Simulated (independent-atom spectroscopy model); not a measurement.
Calculated thin-foil intensities (RBEB ionisation, xraylib yields and rates) for an ideal detector. Only a fixed set of main lines is modelled (Kα, Kβ; from Sc Lℓ, Lη, Lα, Lβ1-4,6,15, Lγ1-3; from Gd Mα and Mβ, which are rough), and Siegbahn partners within 80 eV are merged at their weighted mean. Lines under 0.5 % are left out. Conditions: 60 keV beam, spectrum up to 20 keV.

Question: Every element of the compound shows at least one peak. Which elements are present, and in what ratio?

| energy (keV) | relative intensity |
| --- | --- |
| 0.525 | 100.0 |
| 0.884 | 3.5 |
| 0.907 | 1.2 |
| 1.012 | 61.5 |
| 1.035 | 23.9 |
| 1.037 | 3.1 |
| 1.068 | 1.2 |
| 1.107 | 3.2 |
| 1.188 | 62.3 |
| 1.219 | 26.3 |
| 1.291 | 3.4 |
| 8.631 | 41.8 |
| 9.572 | 5.7 |
| 9.876 | 36.8 |
| 10.980 | 5.3 |

In this model the signal per atom, relative to the largest, is 0.535 for the peak at 0.525, 0.987 for the peak at 1.012, 1.00 for the peak at 1.188.

Answer: ZnGeO₃. Assignments: 0.525 O Kα1,2, 0.884 Zn Lℓ, 0.907 Zn Lη, 1.012 Zn Lα1,2, 1.035 Zn Lβ1, 1.037 Ge Lℓ, 1.068 Ge Lη, 1.107 Zn Lβ3,4, 1.188 Ge Lα1,2, 1.219 Ge Lβ1, 1.291 Ge Lβ3,4, 8.631 Zn Kα1,2, 9.572 Zn Kβ1,3, 9.876 Ge Kα1,2, 10.980 Ge Kβ1,3. Intensity over signal per atom gives O 100.0/0.535 ≈ 190, Zn 61.5/0.987 ≈ 62, Ge 62.3/1.00 ≈ 62, in the ratio 3 : 1 : 1.
